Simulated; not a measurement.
Consider the following.

ZnCdTe2:
Space group R3m, hexagonal axes (No. 160); a = b = 4.430 Å, c = 21.854 Å, α = β = 90.00°, γ = 120.00°

```
atom  site  symmetry       x       y       z
----  ----  --------  ------  ------  ------
Zn      3a        3m  0.0000  0.0000  0.4993
Cd      3a        3m  0.0000  0.0000  0.0016
Te      3a        3m  0.0000  0.0000  0.1296
Te      3a        3m  0.0000  0.0000  0.6195
```
(The calculation used a cell of 4 atoms; values per cell refer to that cell.)

This is the PBEsol-relaxed structure.

Problem. All from the unnamed program at the PBEsol level (PAW), unless another level is named. Give the electronic dielectric constant ε∞ (DFPT)?

Solution. 9.18 (xx = yy), 9.23 (zz). The k-mesh uncertainty, about 0.04, is comparable to the difference between the two.

Problem. And the Born charges (a third of the trace)?

Solution. Zn +2.09, Cd +2.11, Te -2.10 e.

The workflow started from a Materials Project entry (that database holds measured and hypothetical structures alike); the Crystallography Open Database copy checked does not list it. Whether it is the stable phase at ambient conditions was not checked. The PBEsol relaxation kept the symmetry of its start; whether a distortion lowers the energy is not shown. Spin–orbit coupling is left out wherever it is not named.

Potentials: the later of the program's two PAW sets.
